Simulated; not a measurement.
Input:

Input:
```yaml
crystal:
  lattice:
    - [2.88634, 0.0, 0.0]
    - [0.0, 2.88634, 0.0]
    - [0.0, 0.0, 4.00026]
  atoms:
    - { symbol: Ag, position: [0.0, 0.0, 0.0] }
    - { symbol: Ta, position: [0.5, 0.5, 0.5] }
kpoints:
  mp_grid: { grid: [11, 11, 8] }
basis: { xc_grid: 2 }
hamiltonian:
  xc: pbe
  pseudopotentials: { kind: paw }
scf:
  occupations: { method: gaussian, width: 0.1 }
relax:
  f_tol: 0.02
  max_steps: 150
  cell: {}
output: { eigenvalues: true }
```

Output (shortened):

```
Pseudopotential: Ag, paw, valence charge 19
Pseudopotential: Ta, paw, valence charge 13
Functional definition: PBE
Crystal: 2 atoms, lattice volume = 33.326 Å³
Basis set: ecut = 420 eV, 657 PW (Γ), exchange–correlation on 40×40×54 points (8 copies of the dense FFT grid, shifted against one another)
Bands: 20, of which v1, the nominal top of the filled ones, is band 16 counted from 1 (15 counted from 0)
Symmetry: 16 space group operations
Space group: P4/mmm (ITA 123), of the structure as read, at distance tolerance 3.2e-5 Å
k-points: 105 of 968
SCF 1 converged in 6 iterations: F = -17521.935366 eV  dr2 = 4.07e-8
relax step   1: F+E_penalty+E_count = -17521.93536604 eV  Δ(F+E_penalty+E_count) = +0.000e0 eV  max|allowed force component| = 0.0 eV/Å  Δτ_max = 0.0000 Å  P = +10.615 GPa  Ω = 33.326 Å³  (6 SCF iters, dr2 threshold 1.00e-7 eV, accepted)
Crystal: 2 atoms, lattice volume = 36.165 Å³
Basis set: ecut = 420 eV, 683 PW (Γ), exchange–correlation on 40×40×54 points (8 copies of the dense FFT grid, shifted against one another)
SCF 2 converged in 7 iterations: F = -17522.017140 eV  dr2 = 3.33e-8
relax step   2: F+E_penalty+E_count = -17522.01714027 eV  Δ(F+E_penalty+E_count) = -8.177e-2 eV  max|allowed force component| = 0.0 eV/Å  Δτ_max = 0.0000 Å  P = -3.860 GPa  Ω = 36.165 Å³  energy of the carried Pulay correction = -1.163e-3 eV  (7 SCF iters, …
Crystal: 2 atoms, lattice volume = 35.442 Å³
SCF 3 converged in 6 iterations: F = -17522.058436 eV  dr2 = 1.01e-7
relax step   3: F+E_penalty+E_count = -17522.05843550 eV  Δ(F+E_penalty+E_count) = -4.130e-2 eV  max|allowed force component| = 0.0 eV/Å  Δτ_max = 0.0000 Å  P = -0.789 GPa  Ω = 35.442 Å³  energy of the carried Pulay correction = -9.096e-4 eV  (6 SCF iters, …
Crystal: 2 atoms, lattice volume = 35.181 Å³
SCF 4 converged in 5 iterations: F = -17522.064801 eV  dr2 = 1.38e-7
relax step   4: F+E_penalty+E_count = -17522.06480141 eV  Δ(F+E_penalty+E_count) = -6.366e-3 eV  max|allowed force component| = 0.0 eV/Å  Δτ_max = 0.0000 Å  P = +0.471 GPa  Ω = 35.181 Å³  energy of the carried Pulay correction = -8.270e-4 eV  (5 SCF iters, …
Crystal: 2 atoms, lattice volume = 35.310 Å³
SCF 5 converged in 5 iterations: F = -17522.064894 eV  dr2 = 5.47e-8
relax step   5: F+E_penalty+E_count = -17522.06489410 eV  Δ(F+E_penalty+E_count) = -9.269e-5 eV  max|allowed force component| = 0.0 eV/Å  Δτ_max = 0.0000 Å  P = -0.115 GPa  Ω = 35.310 Å³  energy of the carried Pulay correction = -8.785e-4 eV  (5 SCF iters, …
Crystal: 2 atoms, lattice volume = 35.285 Å³
SCF 6 converged in 4 iterations: F = -17522.064915 eV  dr2 = 2.94e-8
relax step   6: F+E_penalty+E_count = -17522.06491545 eV  Δ(F+E_penalty+E_count) = -2.135e-5 eV  max|allowed force component| = 0.0 eV/Å  Δτ_max = 0.0000 Å  P = -0.001 GPa  Ω = 35.285 Å³  energy of the carried Pulay correction = -8.680e-4 eV  (4 SCF iters, …
Crystal: 2 atoms, lattice volume = 35.285 Å³
Basis set: ecut = 420 eV, 683 PW (Γ), exchange–correlation on 40×40×60 points (8 copies of the dense FFT grid, shifted against one another)
SCF 7 converged in 6 iterations: F = -17522.066312 eV  dr2 = 1.68e-11
relax step   7: F+E_penalty+E_count = -17522.06631162 eV  Δ(F+E_penalty+E_count) = -1.396e-3 eV  max|allowed force component| = 0.0 eV/Å  Δτ_max = 0.0000 Å  P = +0.033 GPa  Ω = 35.285 Å³  stress off target by 9.97e-2 GPa  SCF on the basis re-selected at this …
Crystal: 2 atoms, lattice volume = 35.293 Å³
SCF 8 converged in 4 iterations: F = -17522.066317 eV  dr2 = 1.27e-8
relax step   8: F+E_penalty+E_count = -17522.06631736 eV  Δ(F+E_penalty+E_count) = -5.740e-6 eV  max|allowed force component| = 0.0 eV/Å  Δτ_max = 0.0000 Å  P = -0.001 GPa  Ω = 35.293 Å³  energy of the carried Pulay correction = -3.931e-6 eV  (4 SCF iters, …
Crystal: 2 atoms, lattice volume = 35.293 Å³
SCF 9 converged in 5 iterations: F = -17522.066322 eV  dr2 = 3.64e-12
relax step   9: F+E_penalty+E_count = -17522.06632161 eV  Δ(F+E_penalty+E_count) = -4.254e-6 eV  max|allowed force component| = 0.0 eV/Å  Δτ_max = 0.0000 Å  P =  0.000 GPa  Ω = 35.293 Å³  stress off target by 4.03e-3 GPa  SCF on the basis re-selected at this …
SCF converged after 5 iterations
Stability not checked: this state was not tested for a lower state beside it, because too few of the mixer's solves of this state at the end of the SCF gave a …
Free energy (F): -17522.066322 eV
Harris-Foulkes:  -17522.066322 eV  (|F-HF|=3.64e-12)
Internal energy: -17522.055124 eV  (E = F + TS)
E sigma→0 (E₀):  -17522.060723 eV
Entropy (-TS):   -0.011197 eV (-5.599 meV/atom)
Fermi energy:    18.405564 eV
--- Per-component energies (eV) ---
  E_band       = -341.766474
  E_kinetic    = 891.117134
  E_local      = -2938.211654  (includes V_loc(G=0)·N_el)
  E_nonlocal   = 91.578771
  E_hartree    = 1286.434674
  E_xc         = -403.705012
  E_vxc        = -439.544210  (∫ρ·V_xc dr)
  E_paw        = -12295.546521  (= ΣΔE_a)
  E_vpaw       = -519.576427  (= ΣTr[D̂ρ^β])
  E_aug_tail   = 0.000463  (compensation charges beyond the density's cutoff)
  E_ewald      = -4153.722978
  E_smearing   = -0.011197  (= −TS)
  E_closure    =  0.000000  (closes the sum)
  Σ components = -17522.066322   (vs F -17522.066322, Δ=0.00e0)
--- Forces (eV/Å), atoms counted from 1 ---
  atom   1  Ag     0.00000000     0.00000000     0.00000000
  atom   2  Ta     0.00000000     0.00000000     0.00000000
  max |Σ_I F_I| component: 0.0 eV/Å
--- Stress (GPa, compression-positive) ---
       -0.002579       0.000000       0.000000
        0.000000      -0.002579       0.000000
        0.000000       0.000000       0.004034
  P = ⅓ Tr σ = -0.0004 GPa (-0.004 kbar)
--- Band table (eV; the first three rows and the last of 105) ---
  k-point 0: bands = ["-74.2587", "-49.5677", "-37.7319", "-37.6367", "-37.6367", "-16.2683", "-15.5610", "-15.5610", "10.0494", "11.9352", "12.0299", "13.7874", "13.7874", "14.5205", "16.4334", "16.9334", "19.2785", "21.9849", "21.9849", "23.6250"]
  k-point 1: bands = ["-74.2587", "-49.5677", "-37.7318", "-37.6367", "-37.6367", "-16.2706", "-15.5611", "-15.5611", "10.2166", "11.9796", "12.0487", "13.8097", "13.8097", "14.5222", "16.3886", "16.5806", "19.0379", "21.8263", "21.8263", "23.6168"]
  k-point 2: bands = ["-74.2587", "-49.5677", "-37.7316", "-37.6367", "-37.6367", "-16.2761", "-15.5614", "-15.5614", "10.6986", "12.0902", "12.0955", "13.8651", "13.8651", "14.5265", "15.6428", "16.2802", "18.6019", "21.4743", "21.4743", "23.5970"]
  k-point 104: bands = ["-74.2445", "-49.4620", "-37.7286", "-37.7285", "-37.7134", "-16.2845", "-16.2830", "-16.0955", "12.1644", "12.8184", "12.8537", "13.9198", "14.9073", "15.0695", "16.4566", "16.7270", "20.3289", "24.4321", "24.4877", "25.2400"]
--- Relaxed structure (7 steps of the walk, 7 accepted, 2 SCFs on fresh bases) ---
  F+E_penalty+E_count = -17522.06632161 eV   max|allowed force component| = 0.0 eV/Å   (the final SCF, on the basis selected at the relaxed cell)
  cell:  # Å, volume = 35.2930 Å³
    - [2.8396477533667266, 0.0, 0.0]
    - [0.0, 2.8396477533667266, 0.0]
    - [0.0, 0.0, 4.376828392102845]
  atoms:
    - { symbol: Ag, position: [0.0, 0.0, 0.0] }
    - { symbol: Ta, position: [0.5, 0.5, 0.5] }
```

Cost: very roughly 40 core-seconds on shared cores.

The start of the workflow was typed in or built on a structure type; neither database checked (COD, Materials Project) lists it. Its standing as an ambient phase is unchecked. Symmetry was held in the PBE relaxation; whether a distortion lowers the energy is not shown. No spin polarisation was allowed. Its formation energy is positive at this level, so the cell may be metastable or incomplete. Scalar-relativistic: spin–orbit coupling is off unless named, which matters more the heavier the elements.

Potentials: the later of the program's two PAW sets.

The program is a plane-wave DFT code.
